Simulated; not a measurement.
Method: LDA, no spin polarisation; PAW, plane waves to 420 eV, 6×6×3 Γ-centred mesh, fermi-dirac occupations (width 0.1 eV), atoms fixed.

Computed maps in the lattice plane spanned by a (left to right, 5.54 Å, 17 points from zero) and b (bottom to top, 5.54 Å, 17 points from zero), 60° apart, at height 0.000 along c. The fields are smooth PAW ones with compensation charges, not the true ones near nuclei.

Valence density. Digits on a logarithmic scale: 0 up to 0.03 e/Å³, each further digit a factor of 1.6, 9 from 1.3 e/Å³ up:
```
11222223579999742
12345444567999752
12467765578887642
12579997689986542
12479999889998542
22469999989999753
33457999978999865
65556899876788877
87678887765556899
99789998653345799
99989999753224699
99988999854212479
99976899865421257
67765578887642124
34544456799975212
12222235799997421
01111123689999631
```

ELF. Ten even steps from '0' (0.02) to '9' (0.85):
```
00011000269769960
00366410114899861
01689862122236641
01699996122121210
00489669321012100
00169627821002210
10026977942211212
52111389961222246
96122224652111389
79422112121002697
27821002210001696
66932101210000489
99961221212100169
89862122236641016
36641011489986100
00110002697699600
00000001597269830
```

Q: The cell is BaIn$_{2}$O$_{4}$. Which atoms lie within 0.2 Å of this plane, and where (fractions of a and b)?

A: O at (0.34, 0.66), O at (0.00, 0.34), O at (0.66, 0.00). The whole cell:
```xyz
14
Lattice="2.7701 4.7979 0.0000 -2.7701 4.7979 0.0000 0.0000 0.0000 9.3293" Properties=species:S:1:pos:R:3 pbc="T T T"
Ba    0.0000    0.0000    2.3323
Ba    0.0000    0.0000    6.9970
In   -0.0003    3.1987    0.4758
In   -0.0003    6.3970    5.1404
In   -0.0003    3.1987    4.1888
In    0.0000    6.3975    8.8535
O    -0.0003    3.1987    2.3323
O    -0.0003    6.3970    6.9970
O    -0.8698    4.7979    0.0000
O     0.9501    1.6457    4.6646
O    -0.9501    1.6457    0.0000
O     0.8698    4.7979    4.6646
O     1.8199    3.1522    0.0000
O    -1.8199    3.1522    4.6646
```

Origin: a known structure type with other elements, at an estimated volume, so it need not be a known compound. Caveats: atoms or cell far from equilibrium.

The run behind this (14 atoms in its input) took 2.6 min of wall time on one thread (processor not recorded). The program was a development build.
